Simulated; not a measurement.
A: Si3N4 (space group P6_3/m), a = 7.6246 Å, b = 7.6246 Å, c = 2.9105 Å, α = 90.00°, β = 90.00°, γ = 120.00°
B: ZnSnO3 (LiNbO3 type, space group R3c), a = 5.278 Å, b = 5.278 Å, c = 14.010 Å, α = 90.00°, β = 90.00°, γ = 120.00°
C: PdF₄ (space group Fdd2), a = 9.217 Å, b = 9.310 Å, c = 5.947 Å, α = β = γ = 90.00°

Scan: energy against volume (even scaling of the relaxed cell, symmetry kept). All come from one method, each on a k mesh of its own. All were relaxed with their symmetry unable to fall. PdF4 is run without spin polarisation and with no Hubbard U. ZnSnO3 was placed on the LiNbO3 prototype and relaxed; this phase is known from high-pressure synthesis.

Problem. Order them by bulk modulus at fixed cell shape (fitted) (highest first) at the level PBEsol (plane waves to 420 eV, PAW, scalar-relativistic).

Solution. A (242 GPa), B (185 GPa), C (44.6 GPa)

(Under strain, the slope of the energy per volume gives the stress and its curvature an elastic modulus.)
